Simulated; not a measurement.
Ir:
```yaml
crystal:
  lattice:
    - [2.57082, 0.00000, 0.00000]
    - [0.00000, 2.57082, 0.00000]
    - [0.00000, 0.00000, 2.57082]
  atoms:
    - { symbol: Ir, position: [0.00000, 0.00000, 0.00000] }
```

Relaxed with PBE. Special points in fractions of this cell's reciprocal vectors: Γ (0.000, 0.000, 0.000); X (0.000, 0.500, 0.000); M (0.500, 0.500, 0.000); R (0.500, 0.500, 0.500).

List the band energies nearest the Fermi level at these points for the unnamed program at the PBE level (PAW).

In eV from the Fermi level; up to four levels below and up to three above (degenerate sets whole), none deeper than 8.9 eV; … stands for higher levels left out; points with the same levels are listed once.

```csv
k,below,above
Γ,-5.90 -5.90,1.31 1.31 1.31 …
X,-5.19 -1.43 -1.43 -0.87,1.58 …
M,-6.34 -4.65 -0.91 -0.91,3.37 …
R,-5.10 -5.10 -5.10,3.56 3.56 …
```

Space group Pm-3m (simple cubic). A made-up cell: these elements were put on the sites of a structure type; neither database checked (COD, Materials Project) lists it. It is not the phase usual at ambient conditions (space group No. 225). Symmetry was held in the PBE relaxation; whether a distortion lowers the energy is not shown. The run is not spin-polarised. Spin–orbit coupling is left out wherever it is not named.

Potentials: the earlier of the program's two PAW sets.
